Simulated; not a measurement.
BeMo2:
```cif
data_Be8Mo16
_chemical_formula_sum 'Mo16 Be8'
_space_group_name_H-M_alt 'Fd-3m :1'
_space_group_IT_number 227
_space_group_name_Hall 'F 4d 2 3 -1d'
_cell_length_a 7.16857
_cell_length_b 7.16857
_cell_length_c 7.16857
_cell_angle_alpha 90.000
_cell_angle_beta 90.000
_cell_angle_gamma 90.000
loop_
_atom_site_label
_atom_site_type_symbol
_atom_site_symmetry_multiplicity
_atom_site_Wyckoff_symbol
_atom_site_fract_x
_atom_site_fract_y
_atom_site_fract_z
_atom_site_occupancy
Mo1 Mo 16 c 0.12500 0.12500 0.12500 1
Be1 Be 8 b 0.50000 0.50000 0.50000 1
```
(The calculation used a cell of 6 atoms; values per cell refer to that cell.)

Relaxed with PBEsol.

Question: Decompose the optical modes at the zone centre into irreducible representations, and say which are infrared and Raman allowed.

Answer: Point group m-3m: Γ_opt = A2u + Eu + 2T1u + T2g + T2u. Infrared: T1u. Raman: T2g.

Question: Assign frequencies (DFPT, PBEsol in a plane-wave PAW code).

Answer: T2u 43i, T2g 98, T1u 170, Eu 174, T1u 236, A2u 338 cm⁻¹.

A made-up cell: these elements were put on the sites of a structure type; neither database checked (COD, Materials Project) lists it. Whether it is the stable phase at ambient conditions was not checked. Symmetry was held in the PBEsol relaxation; phonons show weakly imaginary modes. The run is not spin-polarised. As this level gives no gap, phonon frequencies hold no LO–TO term and depend on the k-mesh and smearing (Fermi–Dirac, 0.1 eV here).

Potentials: the earlier of the program's two PAW sets. The files were generated under PBE; for other functionals the program regenerates the frozen cores, and for LDA and PBEsol the local potential too.
